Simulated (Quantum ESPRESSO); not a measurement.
**¹¹⁹Sn Mössbauer quadrupole splitting in SnClF**

```
CELL_PARAMETERS angstrom
      4.05498     0.00000     0.00000
      0.00000     4.05498     0.00000
      0.00000     0.00000     7.36387
ATOMIC_POSITIONS crystal
  Sn 0.00000 0.50000 0.79639
  Sn 0.50000 0.00000 0.20361
  Cl 0.50000 0.00000 0.65063
  Cl 0.00000 0.50000 0.34937
  F  0.50000 0.50000 0.00000
  F  0.00000 0.00000 0.00000
```
Geometry: a computed entry of the Materials Project; it was not checked against measured cells. It is SnClF in P4/nmm; whether this form has been observed was not checked. Stability against distortions was not tested.

Cores are frozen. Against all-electron runs on small test molecules, this scheme's |Vzz| missed by −3 to −9 % on Cl, −6 to +4 % (−29 % in KF) on F. Sn had no test against all-electron runs. Spin–orbit coupling is left out, a limit on Sn.

Task: Which quadrupole splittings follow from PBE PAW (JTH datasets; density from pw.x of a modified build of Quantum ESPRESSO, gradients reconstructed from it by a script) (25 Ha, k-mesh 6×6×3 through Γ), with |Q| = 0.132 barn for the excited I = 3/2 Mössbauer level and E_γ = 23.875 keV? Use Δ = ½|eQVzz|(1 + η²/3)^½ c/E_γ, as seen without magnetic splitting.

Result: 
```tsv
site	Vzz (10²¹ V/m²)	η	Δ (mm/s)
Sn (atoms 1, 2)	2.09	0.00	0.17
```
